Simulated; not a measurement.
## ⁷⁵As nuclear quadrupole resonance in CsAsH2O4

Cell: a computed structure from the Materials Project (it need not be an observed phase).

Space group Fdd2 (No. 43); a = 11.2595, b = 11.7106, c = 7.9970 Å.

| site | Wyckoff | site symmetry | x | y | z |
| --- | --- | --- | --- | --- | --- |
| Cs | 8a | ..2 | 0.7500 | 0.2500 | 0.4912 |
| H | 16b | 1 | 0.4319 | 0.2918 | 0.3723 |
| As | 8a | ..2 | 0.7500 | 0.2500 | 0.0067 |
| O9 | 16b | 1 | 0.1288 | 0.7769 | 0.8712 |
| O10 | 16b | 1 | 0.2772 | 0.3701 | 0.6203 |

One atom of each set is listed; the run and its k-mesh use a cell of 16 atoms with edges of 7.09, 6.91, 8.12 Å.

Method: Kohn–Sham DFT, PBE, plane waves and PAW, scalar-relativistic, 420 eV cutoff, Γ-centred 4×4×4 k-points, Fermi–Dirac smearing 0.02 eV.

⁷⁵As: I = 3/2, Q = 311.0 mb (year-2017 value). Static lattice, zero field.

**Question.** Predict the zero-field ⁷⁵As lines of each site.

**Answer.** For I = 3/2 there is one line, ν = (|C_Q|/2)(1 + η²/3)^½.

| site | atoms | V_zz (10²¹ V/m²) | C_Q (MHz) | η | line frequencies (MHz) |
| --- | --- | --- | --- | --- | --- |
| As | 2 | -7.53 | -56.6 | 0.58 | 29.8 |

The largest force is 0.6 eV/Å, so the atoms aren't at the calculated equilibrium and relaxing them would move these values.

The run behind this (16 atoms in its input) took 33 s (wall time) on one thread of Arm Neoverse V2. Command: `dft run input.yaml --threads 1 --pin off --max-ram 2560MiB --backend cpu --events-out ev --progress --plain --runs-dir out`. The host was shared with other jobs. The program was a development build.
